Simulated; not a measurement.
A run. Input:

Input:
```yaml
crystal:
  lattice:
    - [4.1310930137, 0.0, 0.0]
    - [-2.0655465068, 3.5776314953, 0.0]
    - [0.0, 0.0, 8.7199238936]
  atoms:
    - { symbol: La, position: [0.3333333333, 0.6666666667, 0.2467635597] }
    - { symbol: La, position: [0.3333333333, 0.6666666667, 0.7532364403] }
    - { symbol: Si, position: [0.6666666667, 0.3333333333, 0.5] }
    - { symbol: Si, position: [0.0, 0.0, 0.0] }
    - { symbol: Si, position: [0.0, 0.0, 0.5] }
    - { symbol: Cu, position: [0.6666666667, 0.3333333333, 0.0] }
kpoints:
  mp_grid: { grid: [11, 11, 5] }
  band_path:
    path:
      - [[0.0, 0.0, 0.0], [0.5, 0.0, 0.0], [0.3333333333, 0.3333333333, 0.0], [0.0, 0.0, 0.0], [0.0, 0.0, 0.5], [0.5, 0.0, 0.5], [0.3333333333, 0.3333333333, 0.5], [0.0, 0.0, 0.5]]  # Γ-M-K-Γ-A-L-H-A
      - [[0.5, 0.0, 0.5], [0.5, 0.0, 0.0]]  # L-M
      - [[0.3333333333, 0.3333333333, 0.5], [0.3333333333, 0.3333333333, 0.0]]  # H-K
    npoints: 12
hamiltonian:
  xc: r2scan
  pseudopotentials: { kind: paw }
scf:
  n_extra_bands: 12
  convergence: { dr2_threshold: 0.0000000001 }
  occupations: { method: gaussian, width: 0.05 }
checkpoint: { write: metal.run }
output:
  forces: true
  stress: true
  eigenvalues: true
  cutoff_correction: 700 eV
  dos:
    e_range: [-15.0, 12.0]
    de: 0.05
    nscf_kmesh: { grid: [17, 17, 7] }
    projected: { site_lists: { cell: [Cu, La, Si] } }
```

Output (shortened):

```
La: projections on atomic orbitals take those of the free atom [Kr 4d10] 4f0 5s2 5p6 5d1 6s2, of charge +0.00 (hamiltonian.pseudopotentials.projection_atoms) …
Pseudopotential: La, paw, valence charge 11
Pseudopotential: Si, paw, valence charge 4
Pseudopotential: Cu, paw, valence charge 19
Functional definition: r2SCAN
Crystal: 6 atoms, lattice volume = 128.876 Å³
Basis set: ecut = 500 eV, 3289 PW (Γ), exchange–correlation on 128×128×256 points (64 copies of the dense FFT grid, shifted against one another)
Bands: 39, of which v1, the nominal top of the filled ones, is band 27 counted from 1 (26 counted from 0)
Symmetry: 12 space group operations
Space group: P-6m2 (ITA 187), of the structure as read, at distance tolerance 5.1e-5 Å
k-points: 48 of 605 (time reversal used)
SCF iter   1: F=—  HF=-21082.074648 eV  |F-HF|=—  |Δ(HF+E_count)|=         —  Δρ=2.25e-2  dr2=1.22e0  dr2_τ=2.24e-2  ethr=1.77e-3  ⟨swp⟩=6.1  Hψ=8627  notcnv=0  defer=9
preconditioner: auto → Resta (q_TF=auto, 2.353 Å⁻¹)
SCF iter   2: F=—  HF=-21082.237019 eV  |F-HF|=—  |Δ(HF+E_count)|=   1.62e-1  Δρ=3.27e-2  dr2=1.11e0  dr2_τ=5.42e-3  ethr=1.77e-3  ⟨swp⟩=3.3  Hψ=3408  notcnv=0  defer=362
preconditioner: auto → Kerker (q_TF=auto, 2.353 Å⁻¹)
SCF iter   3: F=—  HF=-21082.090291 eV  |F-HF|=—  |Δ(HF+E_count)|=   1.47e-1  Δρ=4.59e-3  dr2=3.47e-2  dr2_τ=6.81e-4  ethr=1.77e-3  ⟨swp⟩=2.6  Hψ=3015  notcnv=0  defer=354
SCF iter   4: F=—  HF=-21082.085493 eV  |F-HF|=—  |Δ(HF+E_count)|=   4.80e-3  Δρ=4.72e-3  dr2=3.86e-2  dr2_τ=2.15e-4  ethr=6.55e-5  ⟨swp⟩=3.1  Hψ=2732  notcnv=0  defer=355
SCF iter   5: F=—  HF=-21082.083382 eV  |F-HF|=—  |Δ(HF+E_count)|=   2.11e-3  Δρ=1.22e-3  dr2=4.30e-3  dr2_τ=1.76e-5  ethr=6.55e-5  ⟨swp⟩=2.3  Hψ=2269  notcnv=0  defer=355
SCF iter   6: F=—  HF=-21082.083288 eV  |F-HF|=—  |Δ(HF+E_count)|=   9.43e-5  Δρ=3.25e-4  dr2=1.78e-4  dr2_τ=3.27e-6  ethr=8.11e-6  ⟨swp⟩=2.6  Hψ=3100  notcnv=0  defer=352
SCF iter   7: F=—  HF=-21082.083336 eV  |F-HF|=—  |Δ(HF+E_count)|=   4.78e-5  Δρ=1.85e-4  dr2=6.22e-5  dr2_τ=2.57e-7  ethr=3.35e-7  ⟨swp⟩=2.3  Hψ=2352  notcnv=0  defer=352
SCF iter   8: F=—  HF=-21082.083350 eV  |F-HF|=—  |Δ(HF+E_count)|=   1.39e-5  Δρ=1.31e-4  dr2=2.18e-5  dr2_τ=1.04e-7  ethr=1.17e-7  ⟨swp⟩=2.4  Hψ=2281  notcnv=0  defer=352
SCF iter  12: F=-21082.083354 eV  HF=-21082.083354 eV  |F-HF|=5.46e-11  |Δ(HF+E_count)|=  1.42e-10  Δρ=2.00e-7  dr2=7.34e-11  dr2_τ=6.11e-13  ethr=1.00e-12  ⟨swp⟩=11.2  Hψ=10928  notcnv=0
SCF 1 converged in 12 iterations: F = -21082.083354 eV  dr2 = 7.34e-11
NSCF: frozen V_eff on 111 k-points
NSCF: frozen V_eff on 132 k-points
SCF converged after 12 iterations
Free energy (F): -21082.083354 eV
Harris-Foulkes:  -21082.083354 eV  (|F-HF|=5.46e-11)
Internal energy: -21082.079480 eV  (E = F + TS)
E sigma→0 (E₀):  -21082.081417 eV
Entropy (-TS):   -0.003874 eV (-0.646 meV/atom)
Estimated correction to a cutoff of 700 eV: -0.006681 eV
Fermi energy:    11.063547 eV
--- Per-component energies (eV) ---
  E_band       = -527.294326
  E_kinetic    = 806.754144
  E_local      = -7466.960983  (includes V_loc(G=0)·N_el)
  E_nonlocal   = 651.795964
  E_hartree    = 3332.236614
  E_xc         = -505.019179
  E_vxc        = -598.058296  (∫ρ·V_xc dr)
  E_paw        = -14107.488952  (= ΣΔE_a)
  E_vpaw       = -616.572315  (= ΣTr[D̂ρ^β])
  E_aug_tail   = 0.000154  (compensation charges beyond the density's cutoff)
  E_vtau       = 31.273999  (kinetic-family band-sum trace: ∫τ·v_τ [+ j·A + Jᵃ·Aᵃ] dr)
  E_ewald      = -3793.003861
  E_core_change = -0.393382  (= ΣΔE_core)
  E_smearing   = -0.003874  (= −TS)
  E_closure    = 0.000000  (closes the sum)
  Σ components = -21082.083354   (vs F -21082.083354, Δ=0.00e0)
  [band-id]    e_kinetic+e_local+e_nonlocal+2·e_hartree+e_vxc+e_vpaw+e_augmentation_tail+e_vtau = -527.294104   (vs E_band -527.294326, Δ=2.23e-4)
--- Forces (eV/Å), atoms counted from 1 ---
  atom   1  La     0.00000000     0.00000000     0.00002975
  atom   2  La     0.00000000     0.00000000    -0.00002975
  atom   3  Si     0.00000000     0.00000000     0.00000000
  atom   4  Si     0.00000000     0.00000000     0.00000000
  atom   5  Si     0.00000000     0.00000000     0.00000000
  atom   6  Cu     0.00000000     0.00000000     0.00000000
  max |Σ_I F_I| component: 1.68e-16 eV/Å
--- Stress (GPa, compression-positive) ---
        0.000218       0.000000       0.000000
        0.000000       0.000218       0.000000
        0.000000       0.000000       0.000179
  P = ⅓ Tr σ = 0.0002 GPa (0.002 kbar)
--- Band table (eV; the first three rows and the last of 48) ---
  k-point 0: bands = ["-105.6484", "-61.4734", "-61.4734", "-61.4142", "-22.3984", "-22.3825", "-6.2001", "-5.7354", "-5.4916", "-5.4916", "-5.4615", "-5.4615", "-0.3216", "2.6790", "6.6181", "7.1833", "7.1833", "7.8638", "7.9198", "7.9198", "8.2393", …
  k-point 1: bands = ["-105.6484", "-61.4734", "-61.4734", "-61.4142", "-22.3969", "-22.3840", "-6.1611", "-5.7830", "-5.4887", "-5.4887", "-5.4643", "-5.4643", "-0.2805", "2.6010", "6.7738", "7.1866", "7.1866", "7.9064", "7.9064", "7.9158", "8.2553", …
  k-point 2: bands = ["-105.6484", "-61.4734", "-61.4734", "-61.4142", "-22.3930", "-22.3880", "-6.0593", "-5.8987", "-5.4812", "-5.4812", "-5.4719", "-5.4719", "-0.2112", "2.4764", "7.0418", "7.1921", "7.1921", "7.8870", "7.8870", "8.1439", "8.2790", …
  k-point 47: bands = ["-105.6484", "-61.4735", "-61.4734", "-61.4142", "-22.3399", "-22.3358", "-5.9462", "-5.9122", "-5.8277", "-5.8027", "-5.7951", "-5.7117", "1.9640", "2.5417", "3.7498", "6.0206", "6.6395", "7.6010", "7.7625", "7.9632", "8.0302", …
```

Cost: around 2.9 core-minutes (rough) on shared cores.

The first step of the workflow began from a Materials Project structure, measured or hypothetical; the Crystallography Open Database copy checked does not list it. With Si and Cu taken as one species the cell has the higher symmetry P6/mmm, so it may be an ordered model of a mixed-site phase. Whether it is the stable phase at ambient conditions was not checked. The r²SCAN relaxation kept the symmetry of its start; whether a distortion lowers the energy is not shown. The run is not spin-polarised. Spin–orbit coupling is left out wherever it is not named.

Potentials: the later of the program's two PAW sets.

The program is a plane-wave DFT code.
